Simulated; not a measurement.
CrN:
```yaml
crystal:
  lattice:
    - [1.49208, 0.86145, 4.62481]
    - [-1.49208, 0.86145, 4.62481]
    - [0.00000, -1.72290, 4.62481]
  atoms:
    - { symbol: Cr, position: [0.00000, 0.00000, 0.00000], spin: 2.7 }
    - { symbol: N, position: [0.25000, 0.25000, 0.25000] }
    - { symbol: Cr, position: [0.50000, 0.50000, 0.50000], spin: -2.7 }
    - { symbol: N, position: [0.75000, 0.75000, 0.75000] }
```

Relaxed with r²SCAN. Independent-particle spectrum: no excitons, no local fields, no scissors shift; 0.1 eV broadening; ε₁ of the summed bands alone.

Task: Tabulate the dielectric function from r²SCAN (plane waves, PAW).

Result: 

| E (eV) | ε₁ xx | ε₂ xx | ε₁ zz | ε₂ zz |
|---|---|---|---|---|
| 0.0 | 19.89 | 0.00 | 17.96 | 0.00 |
| 0.3 | 20.68 | 0.00 | 18.30 | 0.00 |
| 0.6 | 25.52 | 1.26 | 19.56 | 0.01 |
| 0.9 | 23.39 | 10.63 | 22.62 | 0.83 |
| 1.2 | 20.11 | 13.72 | 28.73 | 4.89 |
| 1.5 | 16.13 | 17.89 | 26.65 | 21.81 |
| 1.8 | 5.39 | 13.97 | 9.34 | 20.02 |
| 2.1 | 6.50 | 8.81 | 7.76 | 16.23 |
| 2.4 | 8.43 | 6.78 | 4.82 | 11.22 |
| 2.7 | 11.46 | 7.92 | 7.13 | 8.23 |
| 3.0 | 9.68 | 10.86 | 9.02 | 9.37 |
| 3.3 | 10.65 | 9.65 | 13.13 | 10.88 |
| 3.6 | 10.75 | 17.18 | 7.09 | 15.26 |
| 3.9 | 2.63 | 13.02 | 1.48 | 17.73 |
| 4.2 | 2.95 | 12.88 | -1.75 | 11.05 |
| 4.5 | 0.42 | 9.76 | 0.40 | 9.36 |
| 4.8 | 1.47 | 8.85 | -0.27 | 8.30 |
| 5.1 | 0.52 | 7.98 | 0.18 | 6.50 |
| 5.4 | 1.21 | 6.80 | 1.43 | 5.78 |
| 5.7 | 2.16 | 6.68 | 2.96 | 6.02 |
| 6.0 | 2.71 | 7.16 | 3.32 | 7.64 |
| 6.3 | 2.06 | 8.77 | 2.53 | 8.88 |
| 6.6 | 0.66 | 8.21 | 0.23 | 8.87 |
| 6.9 | -0.07 | 7.64 | -0.52 | 7.94 |
| 7.2 | -0.73 | 7.66 | -1.01 | 7.55 |
| 7.5 | -1.47 | 6.21 | -1.52 | 6.62 |
| 7.8 | -1.17 | 5.07 | -1.56 | 5.62 |
| 8.1 | -0.92 | 5.15 | -1.15 | 5.55 |
| 8.4 | -0.90 | 4.65 | -2.02 | 5.11 |
| 8.7 | -0.29 | 4.43 | -1.73 | 4.18 |
| 9.0 | -0.39 | 5.64 | -0.80 | 5.05 |
| 9.3 | -1.03 | 4.57 | -2.22 | 4.73 |
| 9.6 | -1.44 | 5.07 | -3.12 | 3.28 |
| 9.9 | -2.98 | 4.04 | -2.64 | 2.18 |
| 10.2 | -2.53 | 2.38 | -2.02 | 1.66 |
| 10.5 | -1.75 | 1.68 | -1.39 | 1.16 |
| 10.8 | -1.04 | 1.48 | -0.76 | 1.09 |
| 11.1 | -0.66 | 1.38 | -0.46 | 1.05 |
| 11.4 | -0.46 | 1.28 | -0.21 | 0.97 |
| 11.7 | -0.11 | 1.08 | 0.08 | 0.86 |
| 12.0 | 0.32 | 1.05 | 0.45 | 0.79 |

Task: From ε at 2.1 eV (xx: 6.50 + 8.81i), find n, k, the normal reflectivity and the absorption coefficient.

Result: n = 2.95, k = 1.491, R = 34 %, α = 2kE/ħc = 320000 cm⁻¹.

With all bands, ε∞ without local fields is 20.2 (xx = yy), 18.3 (zz).

Space group R-3m. The cell is the rock-salt structure (space group No. 225, under which the Crystallography Open Database files CrN), doubled along a body diagonal of the cube to hold the spin order and slightly compressed along that diagonal (z) in the relaxation. Whether it is the stable phase at ambient conditions was not checked. The r²SCAN relaxation kept the symmetry of its start, as lowered by the spin order; whether a distortion lowers the energy is not shown. Spin order of the final state: type-II antiferromagnetic (ferromagnetic Cr planes alternating in sign along z, which is not the order of real CrN's orthorhombic low-temperature phase), chosen from 3 collinear starts compared on coarse meshes (ties went to the first, and starts can fall back to one state), not a proven ground state. Other orbital occupations within this spin state were not tried. No Hubbard U is applied.

Potentials: the later of the program's two PAW sets.
